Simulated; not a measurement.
ZnRe: distorted cells

Computed with an electronic-structure code, DFT PBE, scalar-relativistic, plane waves, PAW.

Plane waves to 420 eV, a k mesh through Γ of 18×18×10 on the computed 2-atom cell and Gaussian smearing (0.10 eV); no spin polarisation.

Reference cell:

```yaml
crystal:
  lattice:
    - [2.74822, 0.00000, 0.00000]
    - [-1.37411, 2.38003, 0.00000]
    - [0.00000, 0.00000, 4.49407]
  atoms:
    - { symbol: Zn, position: [0.00000, 0.00000, 0.00000] }
    - { symbol: Re, position: [0.33333, 0.66667, 0.50000] }
```

Each variant moves atoms of this cell by the vectors given, if any (Å), and then applies a symmetric strain (tensor components, Cartesian axes). The reference cell isn't relaxed at this level. Energies are per atom at zero smearing, counted from the lowest variant. Pressure is positive in compression.

1. strain (xx yy zz yz xz xy, %) 1.87 1.87 10.87 0.00 0.00 0.00
2. strain (xx yy zz yz xz xy, %) 2.13 2.13 0.63 0.00 0.00 0.00
3. strain (xx yy zz yz xz xy, %) -1.39 -1.39 0.11 0.00 0.00 0.00

```
result  ΔE (meV/atom) P (GPa)
     A           25.1   -11.12
     B            0.0     5.02
     C          200.8   -20.42
```

Question: Which variant gave which result?

Answer: A is 2, B is 3, C is 1. The pressure falls as the cell grows: from the smallest volume to the largest the variants are 3, 2, 1.

Spin–orbit coupling is left out, which can shift energies with elements as heavy as these.

Timing: 3 timed runs behind this (PBE single point; inputs of 2 atoms) took 7.8 to 9.9 s of wall time each, on one thread (processor not recorded). The program was a development build.
